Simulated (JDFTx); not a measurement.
Tl(110) slab cut from bulk Tl (space group Im-3m, indices of the conventional cell, lattice of the Materials Project entry mp-39, not re-optimised): 4 atoms in 4 planes, a 1x1 cell of 10.82 Å² (|a| = 3.388, |b| = 3.388 Å), 8.4 Å between the outermost planes, cell height 24.3 Å, 6×6×1 k mesh, Fermi smearing 0.01 Ha, no spin polarisation. This isn't the element's usual form at ambient conditions.

Profiles through the double layer of this slab, charged, in linear PCM (GLSSA13), water, 0.5 M NaCl; PBE, GBRV ultrasoft potentials, plane waves to 20/100 Ha, a modified build of JDFTx. z is the height above the outermost atoms, φ the plane-averaged electrostatic potential energy of an electron (zero in the bulk liquid), ρ_b the bound charge of solvent and ions, s the cavity shape function (0 in the solid, 1 in the liquid).

```
z (Å)  n (e/Å³)     s  φ (eV)  ρ_b (10⁻³ e/Å³)
-----  --------  ----  ------  ---------------
0.88     0.2005  0.00  -1.008             0.00
1.34     0.0568  0.00  -0.438             0.19
1.80     0.0190  0.00   0.087             3.14
2.27     0.0071  0.05   0.104             6.46
2.73     0.0029  0.41   0.076             3.60
3.19     0.0012  0.88   0.066             1.43
3.65     0.0005  0.99   0.060             0.61
4.12     0.0003  1.00   0.054             0.28
4.58     0.0001  1.00   0.049             0.14
5.04     0.0001  1.00   0.044             0.07
5.51     0.0000  1.00   0.039             0.04
5.97     0.0000  1.00   0.035             0.02
6.43     0.0000  1.00   0.032             0.02
6.89     0.0000  1.00   0.028             0.01
7.36     0.0000  1.00   0.026             0.01
7.82     0.0000  1.00   0.023             0.01
```

**Question.** Is the electrode positively or negatively charged, and roughly by how much?

**Answer.** Negatively: σ = -11.9 μC/cm² per face. The liquid's bound charge is of the opposite sign overall, and far from the surface φ decays with the screening length (4.3 Å).
